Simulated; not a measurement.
Mn3Ga:
```yaml
crystal:
  lattice:
    - [-1.84882, 1.84882, 3.39029]
    - [1.84882, -1.84882, 3.39029]
    - [1.84882, 1.84882, -3.39029]
  atoms:
    - { symbol: Mn, position: [0.75000, 0.25000, 0.50000] }
    - { symbol: Mn, position: [0.25000, 0.75000, 0.50000] }
    - { symbol: Mn, position: [0.50000, 0.50000, 0.00000] }
    - { symbol: Ga, position: [0.00000, 0.00000, 0.00000] }
```
The run is spin-polarised; directions of the spins, atom by atom: ↑ ↑ ↑ 0.

Relaxed with PBEsol. Special points in fractions of this cell's reciprocal vectors: Γ (0.000, 0.000, 0.000); X (0.000, 0.000, 0.500); P (0.250, 0.250, 0.250); N (0.000, 0.500, 0.000); M (0.500, 0.500, -0.500); S (0.324, 0.676, -0.324); S0 (-0.324, 0.324, 0.324); R (-0.149, 0.149, 0.500); G (0.500, 0.500, -0.149).

Question: List the band energies nearest the Fermi level at these points for the unnamed program at the PBEsol level (PAW).

Answer: In eV from the Fermi level; about four levels below and three above (degenerate sets whole), none deeper than 8.9 eV; points with the same levels are listed once.

```tsv
k	below	above
Γ ↑	-0.49 -0.39 -0.02 0.00	0.14 0.14 1.00
X ↑	-1.10 -0.99 -0.93 -0.43	0.08 0.29 0.74
P ↑	-0.48 -0.39 -0.39 -0.36	0.20 0.78 1.42 1.42
N ↑	-0.97 -0.40 -0.27 -0.26	0.89 1.07 3.28
M ↑	-1.06 -1.06 -0.10 -0.03	0.36 0.36 0.80
S ↑	-0.93 -0.89 -0.26 -0.12	1.00 1.06 1.13
R ↑	-1.10 -1.01 -0.83 -0.32	0.42 0.63 0.67
Γ ↓	-2.18 -1.45 -1.26 -1.26	0.96 1.62 1.63 1.63
X ↓	-1.09 -0.97 -0.69 -0.41	0.25 0.43 0.89
P ↓	-0.68 -0.49 -0.25 -0.25	0.91 1.18 1.18
N ↓	-1.86 -1.20 -0.92 -0.44	0.16 0.16 0.89
M ↓	-2.72 -2.11 -2.11 -1.55	0.02 0.02 0.11
S ↓	-2.05 -1.52 -0.68 -0.39	0.24 0.49 0.70
R ↓	-1.28 -1.28 -1.17 -1.07	0.00 0.41 0.55
```

Space group I4/mmm. The workflow started from a Materials Project entry (that database holds measured and hypothetical structures alike); the Crystallography Open Database copy checked does not list it. Its standing as an ambient phase is unchecked. Symmetry was held in the PBEsol relaxation; whether a distortion lowers the energy is not shown. The final state is ferromagnetic, the only order run. Real tetragonal Mn3Ga of this structure type is a ferrimagnet, with opposed moments on its two kinds of Mn site, so these levels are not those of its known magnetic order. Scalar-relativistic: spin–orbit coupling is off unless named, which matters more the heavier the elements.

Potentials: the later of the program's two PAW sets.
